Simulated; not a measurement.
Rb2TeBr6 (space group I4/m)

```
Rb2TeBr6
1.0
   -3.74785     3.74785     5.49310
    3.74785    -3.74785     5.49310
    3.74785     3.74785    -5.49310
Rb Te Br
2 1 6
Direct
  0.75000   0.25000   0.50000
  0.25000   0.75000   0.50000
  0.00000   0.00000   0.00000
  0.28877   0.78359   0.07236
  0.71123   0.21641   0.92764
  0.78359   0.71123   0.49482
  0.21641   0.28877   0.50518
  0.24670   0.24670   0.00000
  0.75330   0.75330   0.00000
```

The volume is varied about the relaxed value V₀ at fixed cell shape. The atoms relax within the cell's symmetry.

Computed with PBEsol (plane waves to 420 eV, PAW, scalar-relativistic). k mesh 6×6×6 (Γ-centred), Fermi-Dirac smearing 0.05 eV. The energy includes the smearing's −TS. Compression counts positive. With the shape held, the modulus is that of even scaling; a crystal free to change shape is softer. Rb2TeBr6 was relaxed with its symmetry unable to fall. Spin-orbit coupling is left out, though Te is heavy. This structure of Rb2TeBr6 comes from the Materials Project and wasn't matched to a measured cell, so whether it has been observed is unchecked. ΔE is measured from the relaxed starting cell.

```csv
V (Å³/cell),ΔE (eV/atom),P (GPa)
259.25,0.0545,4.04
271.60,0.0269,2.51
283.94,0.0105,1.38
296.29,0.0023,0.57
308.63,0.0000,0.00
320.98,0.0018,-0.39
333.32,0.0063,-0.64
345.67,0.0125,-0.80
358.01,0.0197,-0.88
```

Key numbers:

The pressure at the smallest volume comes out as 4.04 GPa and the energy cost of the largest compression is 54.5 meV/atom. The energy cost of the largest expansion is 19.7 meV/atom, the bulk modulus at fixed cell shape B₀ (third-order Birch-Murnaghan fit) comes out as 11.7 GPa and the pressure derivative B₀′ (fit) is 8.4. The equilibrium volume of the fit is 34.31 Å³/atom and the pressure for 5 % compression (fit) is 0.7 GPa.

The 9 points together took around 19 core-minutes (rough).

(Under strain, the slope of the energy per volume gives the stress and its curvature an elastic modulus.)
